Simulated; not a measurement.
Input file for the program:

Input:
```yaml
crystal:
  lattice:
    - [-4.8208933733, 4.8208933733, 2.4475757262]
    - [4.8208933733, -4.8208933733, 2.4475757262]
    - [4.8208933733, 4.8208933733, -2.4475757262]
  atoms:
    - { symbol: Si, position: [0.8327605215, 0.6672394785, 0.5] }
    - { symbol: Si, position: [0.1672394785, 0.3327605215, 0.5] }
    - { symbol: Si, position: [0.6672394785, 0.1672394785, 0.8344789569] }
    - { symbol: Si, position: [0.3327605215, 0.8327605215, 0.1655210431] }
    - { symbol: Si, position: [0.75, 0.75, 0.0] }
    - { symbol: Si, position: [0.25, 0.25, 0.0] }
    - { symbol: Mo, position: [0.9232128772, 0.2239821526, 0.1471950298] }
    - { symbol: Mo, position: [0.0767871228, 0.7760178474, 0.8528049702] }
    - { symbol: Mo, position: [0.2239821526, 0.0767871228, 0.3007692754] }
    - { symbol: Mo, position: [0.7760178474, 0.9232128772, 0.6992307246] }
    - { symbol: Mo, position: [0.5767871228, 0.7239821526, 0.3007692754] }
    - { symbol: Mo, position: [0.4232128772, 0.2760178474, 0.6992307246] }
    - { symbol: Mo, position: [0.2760178474, 0.5767871228, 0.8528049702] }
    - { symbol: Mo, position: [0.7239821526, 0.4232128772, 0.1471950298] }
    - { symbol: Mo, position: [0.25, 0.75, 0.5] }
    - { symbol: Mo, position: [0.75, 0.25, 0.5] }
kpoints:
  mp_grid: { grid: [9, 9, 9] }
  band_path:
    path:
      - [[0.0, 0.0, 0.0], [0.0, 0.0, 0.5], [-0.5, 0.5, 0.5], [0.0, 0.0, 0.0], [0.3144402522, 0.3144402522, -0.3144402522]]  # Γ-X-M-Γ-Z
      - [[-0.3144402522, 0.6855597478, 0.3144402522], [-0.5, 0.5, 0.5]]  # Z_0-M
      - [[0.0, 0.0, 0.5], [0.25, 0.25, 0.25], [0.0, 0.5, 0.0], [0.0, 0.0, 0.0]]  # X-P-N-Γ
    npoints: 8
hamiltonian:
  xc: r2scan
  pseudopotentials: { paw: { folder: ./paw }, kind: paw }
scf:
  n_extra_bands: 32
  convergence: { dr2_threshold: 0.0000000001 }
  occupations: { method: gaussian, width: 0.05 }
checkpoint: { write: metal.run }
output:
  forces: true
  stress: true
  eigenvalues: true
  cutoff_correction: 700 eV
  dos:
    e_range: [-15.0, 12.0]
    de: 0.05
    nscf_kmesh: { grid: [14, 14, 14] }
    projected: { site_lists: { cell: [Mo, Si] } }
```

Output (shortened):

```
Pseudopotential: Si, paw, valence charge 4
Pseudopotential: Mo, paw, valence charge 14
Functional definition: r2SCAN
Crystal: 16 atoms, lattice volume = 227.537 Å³
Basis set: ecut = 500 eV, 5777 PW (Γ), exchange–correlation on 216×216×216 points (64 copies of the dense FFT grid, shifted against one another)
Bands: 114, of which v1, the nominal top of the filled ones, is band 82 counted from 1 (81 counted from 0)
Symmetry: 16 space group operations
Space group: I4/mcm (ITA 140), of the structure as read, at distance tolerance 6.1e-5 Å
k-points: 75 of 729
SCF iter   1: F=—  HF=-53525.582237 eV  |F-HF|=—  |Δ(HF+E_count)|=         —  Δρ=1.05e-1  dr2=3.54e1  dr2_τ=1.19e0  ethr=3.10e-3  ⟨swp⟩=5.4  Hψ=33254  notcnv=0  defer=632
preconditioner: auto → Kerker (q_TF=auto, 2.583 Å⁻¹)
SCF iter   2: F=—  HF=-53517.906090 eV  |F-HF|=—  |Δ(HF+E_count)|=    7.68e0  Δρ=4.80e-2  dr2=6.28e0  dr2_τ=4.95e-1  ethr=3.10e-3  ⟨swp⟩=3.0  Hψ=16337  notcnv=0  defer=1798
SCF iter   3: F=—  HF=-53516.958420 eV  |F-HF|=—  |Δ(HF+E_count)|=   9.48e-1  Δρ=1.29e-2  dr2=3.40e-1  dr2_τ=5.21e-2  ethr=3.10e-3  ⟨swp⟩=3.1  Hψ=13647  notcnv=0  defer=1799
SCF iter   4: F=—  HF=-53517.023912 eV  |F-HF|=—  |Δ(HF+E_count)|=   6.55e-2  Δρ=6.13e-3  dr2=1.04e-1  dr2_τ=1.13e-2  ethr=2.07e-4  ⟨swp⟩=2.2  Hψ=10404  notcnv=0  defer=1789
SCF iter   5: F=—  HF=-53517.027343 eV  |F-HF|=—  |Δ(HF+E_count)|=   3.43e-3  Δρ=1.34e-3  dr2=6.07e-3  dr2_τ=4.27e-4  ethr=6.31e-5  ⟨swp⟩=2.0  Hψ=9817  notcnv=0  defer=1789
SCF iter   6: F=—  HF=-53517.026982 eV  |F-HF|=—  |Δ(HF+E_count)|=   3.61e-4  Δρ=2.18e-4  dr2=1.76e-4  dr2_τ=1.52e-5  ethr=3.70e-6  ⟨swp⟩=2.0  Hψ=9993  notcnv=0  defer=1789
SCF iter   7: F=—  HF=-53517.026945 eV  |F-HF|=—  |Δ(HF+E_count)|=   3.70e-5  Δρ=3.34e-5  dr2=3.94e-6  dr2_τ=2.56e-7  ethr=1.07e-7  ⟨swp⟩=2.0  Hψ=9658  notcnv=0  defer=1789
SCF iter   8: F=—  HF=-53517.026617 eV  |F-HF|=—  |Δ(HF+E_count)|=   3.28e-4  Δρ=8.79e-6  dr2=2.32e-7  dr2_τ=2.97e-8  ethr=2.40e-9  ⟨swp⟩=2.0  Hψ=10943  notcnv=0  defer=1789
SCF iter  11: F=-53517.026617 eV  HF=-53517.026617 eV  |F-HF|=0.00e0  |Δ(HF+E_count)|=  1.46e-11  Δρ=7.16e-8  dr2=1.46e-11  dr2_τ=7.74e-13  ethr=1.00e-12  ⟨swp⟩=12.3  Hψ=47511  notcnv=0
SCF 1 converged in 11 iterations: F = -53517.026617 eV  dr2 = 1.46e-11
NSCF: frozen V_eff on 67 k-points
NSCF: frozen V_eff on 244 k-points
SCF converged after 11 iterations
Free energy (F): -53517.026617 eV
Harris-Foulkes:  -53517.026617 eV  (|F-HF|=0.00e0)
Internal energy: -53517.016617 eV  (E = F + TS)
E sigma→0 (E₀):  -53517.021617 eV
Entropy (-TS):   -0.010000 eV (-0.625 meV/atom)
Estimated correction to a cutoff of 700 eV: -0.022765 eV
Fermi energy:    18.668019 eV
--- Per-component energies (eV) ---
  E_band       = -737.091800
  E_kinetic    = 4487.640535
  E_local      = -9437.464616  (includes V_loc(G=0)·N_el)
  E_nonlocal   = 1614.161221
  E_hartree    = 3413.638735
  E_xc         = -2038.079397
  E_vxc        = -2780.982430  (∫ρ·V_xc dr)
  E_paw        = -35395.363524  (= ΣΔE_a)
  E_vpaw       = -1624.633642  (= ΣTr[D̂ρ^β])
  E_aug_tail   = 0.000310  (compensation charges beyond the density's cutoff)
  E_vtau       = 176.909293  (kinetic-family band-sum trace: ∫τ·v_τ [+ j·A + Jᵃ·Aᵃ] dr)
  E_ewald      = -16158.879271
  E_core_change = -2.670609  (= ΣΔE_core)
  E_smearing   = -0.010000  (= −TS)
  E_closure    = 0.000000  (closes the sum)
  Σ components = -53517.026617   (vs F -53517.026617, Δ=0.00e0)
  [band-id]    e_kinetic+e_local+e_nonlocal+2·e_hartree+e_vxc+e_vpaw+e_augmentation_tail+e_vtau = -737.091860   (vs E_band -737.091800, Δ=-6.04e-5)
--- Forces (eV/Å), atoms counted from 1 ---
  atom   1  Si    -0.00020838     0.00020838     0.00000000
  atom   2  Si     0.00020838    -0.00020838     0.00000000
  atom   3  Si    -0.00020838    -0.00020838     0.00000000
  atom   4  Si     0.00020838     0.00020838     0.00000000
  atom   5  Si     0.00000000     0.00000000     0.00000000
  atom   6  Si     0.00000000     0.00000000     0.00000000
  atom   7  Mo    -0.00006567     0.00001070     0.00000000
  atom   8  Mo     0.00006567    -0.00001070     0.00000000
  atom   9  Mo    -0.00001070    -0.00006567     0.00000000
  atom  10  Mo     0.00001070     0.00006567     0.00000000
  atom  11  Mo    -0.00006567    -0.00001070     0.00000000
  atom  12  Mo     0.00006567     0.00001070     0.00000000
  atom  13  Mo    -0.00001070     0.00006567     0.00000000
  atom  14  Mo     0.00001070    -0.00006567     0.00000000
  atom  15  Mo     0.00000000     0.00000000     0.00000000
  atom  16  Mo     0.00000000     0.00000000     0.00000000
  max |Σ_I F_I| component: 1.06e-17 eV/Å
--- Stress (GPa, compression-positive) ---
       -0.005699       0.000000       0.000000
        0.000000      -0.005699       0.000000
        0.000000       0.000000      -0.003941
  P = ⅓ Tr σ = -0.0051 GPa (-0.051 kbar)
--- Band table (eV; the first three rows and the last of 75) ---
  k-point 0: bands = ["-44.5214", "-44.4090", "-44.3772", "-44.3772", "-44.3326", "-44.3192", "-44.2910", "-44.2910", "-44.2623", "-44.1086", "-19.1212", "-18.1106", "-18.0996", "-18.0996", "-18.0557", "-18.0527", "-18.0527", "-17.9459", "-17.9381", …
  k-point 1: bands = ["-44.5212", "-44.4086", "-44.3788", "-44.3763", "-44.3320", "-44.3219", "-44.2908", "-44.2893", "-44.2623", "-44.1086", "-19.1212", "-18.1242", "-18.0963", "-18.0818", "-18.0759", "-18.0520", "-18.0311", "-17.9462", "-17.9443", …
  k-point 2: bands = ["-44.5205", "-44.4072", "-44.3829", "-44.3737", "-44.3306", "-44.3280", "-44.2901", "-44.2856", "-44.2624", "-44.1086", "-19.1211", "-18.1344", "-18.0938", "-18.0875", "-18.0614", "-18.0503", "-18.0092", "-17.9545", "-17.9468", …
  k-point 74: bands = ["-44.5175", "-44.3933", "-44.3917", "-44.3728", "-44.3572", "-44.3277", "-44.2777", "-44.2773", "-44.2659", "-44.1086", "-19.1207", "-18.1238", "-18.0998", "-18.0972", "-18.0280", "-18.0258", "-18.0026", "-17.9787", "-17.9759", …
```

Cost: very roughly 15 core-minutes on shared cores.

The workflow started from a Materials Project entry (that database holds measured and hypothetical structures alike); the Crystallography Open Database files this formula in space group No. 140, but the cells were not matched. Whether it is the stable phase at ambient conditions was not checked. Symmetry was held in the r²SCAN relaxation; its stability against distortions is not shown here. The run is not spin-polarised. Spin–orbit coupling is left out wherever it is not named.

Potentials: the earlier of the program's two PAW sets. The files were generated under PBE; for other functionals the program regenerates the frozen cores, and for LDA and PBEsol the local potential too.

The program is a plane-wave DFT code.
